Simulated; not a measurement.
**Computed properties of SiO2**

SiO2:
```yaml
crystal:
  lattice:
    - [7.50981, 0.00000, 0.00000]
    - [0.00000, 7.50981, 0.00000]
    - [0.00000, 0.00000, 9.18655]
  atoms:
    - { symbol: Si, position: [0.92676, 0.07324, 0.25000] }
    - { symbol: Si, position: [0.42676, 0.42676, 0.00000] }
    - { symbol: Si, position: [0.07324, 0.92676, 0.75000] }
    - { symbol: Si, position: [0.57324, 0.57324, 0.50000] }
    - { symbol: Si, position: [0.37264, 0.83747, 0.97131] }
    - { symbol: Si, position: [0.66253, 0.87264, 0.72131] }
    - { symbol: Si, position: [0.62736, 0.16253, 0.47131] }
    - { symbol: Si, position: [0.33747, 0.12736, 0.22131] }
    - { symbol: Si, position: [0.87264, 0.66253, 0.27869] }
    - { symbol: Si, position: [0.16253, 0.62736, 0.52869] }
    - { symbol: Si, position: [0.12736, 0.33747, 0.77869] }
    - { symbol: Si, position: [0.83747, 0.37264, 0.02869] }
    - { symbol: O, position: [0.38607, 0.96910, 0.10931] }
    - { symbol: O, position: [0.53090, 0.88607, 0.85931] }
    - { symbol: O, position: [0.61393, 0.03090, 0.60931] }
    - { symbol: O, position: [0.46910, 0.11393, 0.35931] }
    - { symbol: O, position: [0.88607, 0.53090, 0.14069] }
    - { symbol: O, position: [0.03090, 0.61393, 0.39069] }
    - { symbol: O, position: [0.11393, 0.46910, 0.64069] }
    - { symbol: O, position: [0.96910, 0.38607, 0.89069] }
    - { symbol: O, position: [0.36427, 0.60853, 0.46976] }
    - { symbol: O, position: [0.89147, 0.86427, 0.21976] }
    - { symbol: O, position: [0.63573, 0.39147, 0.96976] }
    - { symbol: O, position: [0.10853, 0.13573, 0.71976] }
    - { symbol: O, position: [0.86427, 0.89147, 0.78024] }
    - { symbol: O, position: [0.39147, 0.63573, 0.03024] }
    - { symbol: O, position: [0.13573, 0.10853, 0.28024] }
    - { symbol: O, position: [0.60853, 0.36427, 0.53024] }
    - { symbol: O, position: [0.81988, 0.13999, 0.39328] }
    - { symbol: O, position: [0.36001, 0.31988, 0.14328] }
    - { symbol: O, position: [0.18012, 0.86001, 0.89328] }
    - { symbol: O, position: [0.63999, 0.68012, 0.64328] }
    - { symbol: O, position: [0.31988, 0.36001, 0.85672] }
    - { symbol: O, position: [0.86001, 0.18012, 0.10672] }
    - { symbol: O, position: [0.68012, 0.63999, 0.35672] }
    - { symbol: O, position: [0.13999, 0.81988, 0.60672] }
```

Space group P4_32_12 (No. 96); conventional cell a = 7.510 Å, b = 7.510 Å, c = 9.187 Å, α = 90.00°, β = 90.00°, γ = 90.00°.

Method: PBEsol in a plane-wave PAW code. The cell and atoms are relaxed at this level. Other levels are named where they apply.

**Cell and energy**

```
Property                                                       Value
-----------------------------------------------------  -------------
Volume per atom                                             14.39 Å³
Density                                                   2.31 g/cm³
Formation energy from the elements (no fitted shifts)  -2.80 eV/atom
```

**Electronic structure**

```
Property                                                    Value
----------------------------  -----------------------------------
Band gap                                         5.63 eV (direct)
Valence-band maximum                                         at Γ
Conduction-band minimum                                      at Γ
Electron effective mass                       0.54 mₑ (isotropic)
Hole effective mass           2.7, 2.7, 3.3 mₑ (principal values)
HSE06 gap on the PBEsol cell                              7.48 eV
```

**Dielectric response**

```
Property                                                                  Value
----------------------------------------  -------------------------------------
Electronic dielectric constant ε∞ (DFPT)              2.32 (xx = yy), 2.29 (zz)
Born charges (a third of the trace)       Si +3.31 to +3.41, O -1.72 to -1.65 e
```

The workflow started from a Materials Project entry (that database holds measured and hypothetical structures alike); the Crystallography Open Database files this formula in space group No. 96, but the cells were not matched. It is not the phase usual at ambient conditions (space group No. 92, 152, 154). Symmetry was held in the PBEsol relaxation; whether a distortion lowers the energy is not shown. The references are the lowest solids computed at this level, not always the standard phases (solids in place of the gases).

Potentials: the earlier of the program's two PAW sets. The files were generated under PBE; for other functionals the program regenerates the frozen cores, and for LDA and PBEsol the local potential too.
